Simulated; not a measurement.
With r²SCAN (plane waves, PAW), YTiGe in the tetragonal phase (P4/nmm; Y on 2c, Ge on 2c, Ti on 2a) relaxes to a = 4.054 Å, c = 7.667 Å. Its formation energy from the elements is -0.79 eV/atom, with no fitted shifts.

Electronic character: metallic (no gap).

An equation-of-state fit gives a bulk modulus of 91.9 GPa. Bader charges are Y +1.55, Ge -2.26, Ti +0.71 e.

The workflow started from an entry of the Crystallography Open Database (COD), which files this formula under 2 space groups. Whether it is the stable phase at ambient conditions was not checked. The r²SCAN relaxation kept the symmetry of its start; whether a distortion lowers the energy is not shown. No spin polarisation was allowed. The references are the lowest solids computed at this level, not always the standard phases. Spin–orbit coupling is left out wherever it is not named.

Potentials: the later of the program's two PAW sets.
